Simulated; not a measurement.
# Data sheet: Ca3BiN (DFT)

Ca$_{3}$BiN:
```xyz
5
Lattice="4.8443 0.0000 0.0000 0.0000 4.8443 0.0000 0.0000 0.0000 4.8443" Properties=species:S:1:pos:R:3 pbc="T T T"
Ca     2.4221     0.0000     2.4221
Ca     0.0000     2.4221     2.4221
Ca     2.4221     2.4221     0.0000
Bi     0.0000     0.0000     0.0000
N      2.4221     2.4221     2.4221
```

Space group Pm-3m (No. 221), anti-perovskite; conventional cell a = b = c = 4.8443 Å, α = β = γ = 90.00°.

Method: plane-wave PAW PBEsol. The cell and atoms are relaxed at this level. Other levels are named where they apply.

Cell and energy:

```json
{
 "volume_per_atom": "22.74 Å³",
 "density": "5.01 g/cm³",
 "Formation energy from the elements (no fitted shifts)": "-1.11 eV/atom"
}
```

Electronic structure:

```json
{
 "band_gap": "0.31 eV (direct)",
 "valence_band_maximum": "at Γ",
 "conduction_band_minimum": "at Γ",
 "Electron effective mass, band 1 of 2 at the edge": "0.87 along [100], 0.20 along [110], 0.12 along [111] (mₑ)",
 "Electron effective mass, band 2 of 2 at the edge": "0.062 along [100], 0.080 along [110], 0.12 along [111] (mₑ)",
 "Hole effective mass, band 1 of 3 at the edge": "0.30 along [100], 0.30 along [110], 0.13 along [111] (mₑ)",
 "Hole effective mass, band 2 of 3 at the edge": "0.30 along [100], 0.10 along [110], 0.13 along [111] (mₑ)",
 "Hole effective mass, band 3 of 3 at the edge": "0.045 along [100], 0.063 along [110], 0.073 along [111] (mₑ)",
 "HSE06 gap on the PBEsol cell": "1.03 eV",
 "Gap with spin–orbit coupling": "none (metallic)"
}
```

Mechanics:

```json
{
  "Bulk modulus (Birch–Murnaghan fit)": "58.9 GPa",
  "Pressure derivative B′": "4.2",
  "Elastic constants (relaxed ions, GPa)": "C11 = 126, C12 = 25.7, C44 = 51.7",
  "mechanical_stability": "stable (all eigenvalues of C positive)",
  "hill_bulk_and_shear_moduli": "59.0 and 51.0 GPa",
  "Young's modulus": "119 GPa",
  "Poisson's ratio": "0.16",
  "debye_temperature_from_the_elastic_constants": "369 K"
}
```

Dielectric response:

```json
{
  "Electronic dielectric constant ε∞ (DFPT)": "13.2",
  "Born charges (a third of the trace)": "Ca +2.49, Bi -3.16, N -4.31 e"
}
```

Charges:

```json
{
 "bader_charges": "Ca +1.30, Bi -1.93, N -1.97 e"
}
```

The workflow started from a Materials Project entry (that database holds measured and hypothetical structures alike); the Crystallography Open Database files this formula in space group No. 221, but the cells were not matched. Its standing as an ambient phase is unchecked. The PBEsol relaxation kept the symmetry of its start; its stability against distortions is not shown here. The references are the lowest solids computed at this level, not always the standard phases (solids in place of the gases). Spin–orbit coupling is left out wherever it is not named.

Potentials: the later of the program's two PAW sets.
